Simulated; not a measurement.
Relaxed-ion elastic tensor of Ca4Sb2O in space group I4/mmm (No. 139; Ca on 4e, Ca on 4c, Sb on 4e, O on 2b) in GPa (Voigt order), PBEsol in a plane-wave PAW code; density 4.02 g/cm³, 24.79 Å³ per atom.

```
 111  26.3  28.3   0.0   0.0   0.0
26.3   111  28.3   0.0   0.0   0.0
28.3  28.3  94.9   0.0   0.0   0.0
 0.0   0.0   0.0  28.6   0.0   0.0
 0.0   0.0   0.0   0.0  28.6   0.0
 0.0   0.0   0.0   0.0   0.0  44.5
```

Question: Is the crystal mechanically stable?

Answer: Yes: the smallest eigenvalue of C is 28.6 GPa.

Question: Work out the Voigt, Reuss and Hill averages.

Answer: K_V = 53.6, K_R = 53.4, K_H = 53.5; G_V = 35.9, G_R = 34.6, G_H = 35.3 GPa.

Question: Give Young's modulus, Poisson's ratio, Pugh's ratio and the universal anisotropy index.

Answer: E = 9KG/(3K + G) = 86.7 GPa; ν = 0.23; K/G = 1.52 (brittle by the Pugh limit of 1.75); A_U = 5G_V/G_R + K_V/K_R − 6 = 0.18.

Question: Estimate the sound speeds and the Debye temperature.

Answer: v_l = √((K + 4G/3)/ρ) = 5000 m/s, v_t = √(G/ρ) = 2960 m/s, mean 3280 m/s; Θ = (h/k)(3n/4πV)^(1/3) v_m = 335 K.

Question: Solve the Christoffel equation for the three sound speeds along x, y, z.

Answer: Eigenvalues of C_ijkl n_j n_l equal ρv². In km/s, slowest first: x 2.67, 3.33, 5.25; y 2.67, 3.33, 5.25; z 2.67, 2.67, 4.86.

Question: How much does each axis shrink under pressure?

Answer: Linear compressibilities β_i = Σ_j S_ij (j = 1 to 3): x 5.8, y 5.8, z 7.1 per TPa.

The workflow started from a Materials Project entry (that database holds measured and hypothetical structures alike); the Crystallography Open Database files this formula in space group No. 139, but the cells were not matched. Whether it is the stable phase at ambient conditions was not checked. Symmetry was held in the PBEsol relaxation; its stability against distortions is not shown here. Scalar-relativistic: spin–orbit coupling is off unless named, which matters more the heavier the elements.

Potentials: the later of the program's two PAW sets.
